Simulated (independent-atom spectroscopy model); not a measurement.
Angle-resolved photoemission from 1 nm GaP on GaAs

Simulated: angle-resolved photoelectron peak ratio of a uniform film on a substrate, with effective attenuation lengths from TPP-2M inelastic mean free paths (nominal band gaps) corrected for elastic scattering by the single-scattering albedo, Dirac-Hartree-Slater cross sections, magic-angle geometry in the dipole approximation. Angles are from the surface normal. Film GaP (4.13 g/cm³) on GaAs (5.32 g/cm³), photon energy 1486.7 eV, peaks P 2s (film) and As 3p3/2 (substrate).

Attenuation lengths: 2.37 nm for the film peak in the film, 2.45 nm for the substrate peak in the film and 2.33 nm in the substrate.

The ratio is R = R∞·[1 − exp(−d/(L_f cos θ))]/exp(−d/(L_s cos θ)), with L_f and L_s the first two lengths and R∞ = 0.5019 the ratio of the bulk signals, which holds the third.

```
emission angle (°)  film/substrate ratio
                 0                 0.260
                10                 0.265
                20                 0.280
                30                 0.310
                40                 0.362
                45                 0.402
                50                 0.456
                55                 0.532
```
